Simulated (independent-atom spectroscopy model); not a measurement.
## X-ray reflectivity of WS₂ / Si

Simulated: specular X-ray reflectivity by Parratt recursion with Névot-Croce roughness and Henke factors; no beam divergence or background; θ is the grazing angle of incidence, not 2θ. Photon energy 8047.8 eV; layers from the top.

```
layer  density (g/cm³)  thickness (nm)  roughness of its top (nm)
  WS₂             7.33            46.1                       0.72
   Si             2.33       substrate                       0.49
```

```csv
θ (°),log₁₀ R
0.07,-0.01
0.09,-0.02
0.11,-0.02
0.13,-0.02
0.15,-0.03
0.17,-0.03
0.19,-0.04
0.21,-0.04
0.23,-0.05
0.25,-0.06
0.27,-0.07
0.29,-0.08
0.31,-0.11
0.33,-0.15
0.35,-0.25
0.37,-0.56
0.39,-0.75
0.41,-1.08
0.43,-0.98
0.45,-1.46
0.47,-1.45
0.49,-1.31
0.51,-1.72
0.53,-2.00
0.55,-1.63
0.57,-1.74
0.59,-2.34
0.61,-2.21
0.63,-1.90
0.65,-2.07
0.67,-2.73
0.69,-2.52
0.71,-2.18
0.73,-2.31
0.75,-2.94
0.77,-2.93
0.79,-2.47
0.81,-2.49
0.83,-2.98
0.85,-3.47
0.87,-2.80
0.89,-2.67
0.91,-2.98
0.93,-3.86
0.95,-3.25
0.97,-2.91
0.99,-3.02
1.01,-3.66
1.03,-3.91
1.05,-3.23
```

The reflectivity stays below one half from 0.37° on. Away from its ends the grid shows 9 minima deeper than 0.02 in log₁₀ R, and log₁₀ R is -3.2 at 1.05°.
